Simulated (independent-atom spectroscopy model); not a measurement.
X-ray reflectivity of MgO / Al / Nb / VO₂ / SiO₂

Model calculation of the specular X-ray reflectivity by Parratt recursion with Névot-Croce roughness and Henke factors; no beam divergence or background; θ is the grazing angle of incidence, not 2θ. Photon energy 10000 eV; layers from the top.

```
layer  density (g/cm³)  thickness (nm)  roughness of its top (nm)
  MgO              3.1            35.4                       0.89
   Al             2.63            9.28                       0.32
   Nb             8.17            5.37                       0.96
  VO₂             4.45            4.75                       0.51
 SiO₂              2.2       substrate                       0.46
```

(θ (°), log₁₀ R): (0.060, 0.00), (0.070, 0.00), (0.080, 0.00), (0.090, 0.00), (0.100, 0.00), (0.110, 0.00), (0.120, 0.00), (0.130, -0.01), (0.140, -0.01), (0.150, -0.01), (0.160, -0.01), (0.170, -0.01), (0.180, -0.01), (0.190, -0.01), (0.200, -0.03), (0.210, -0.14), (0.220, -0.21), (0.230, -0.14), (0.240, -0.37), (0.250, -0.44), (0.260, -0.24), (0.270, -0.24), (0.280, -0.37), (0.290, -0.60), (0.300, -0.59), (0.310, -0.48), (0.320, -0.49), (0.330, -0.61), (0.340, -0.87), (0.350, -1.12), (0.360, -1.07), (0.370, -0.98), (0.380, -1.00), (0.390, -1.15), (0.400, -1.47), (0.410, -1.87), (0.420, -1.88), (0.430, -1.65), (0.440, -1.55), (0.450, -1.59)

The reflectivity stays below one half from 0.28° on. Away from its ends the grid shows 5 minima deeper than 0.02 in log₁₀ R, and log₁₀ R is -1.6 at 0.45°.
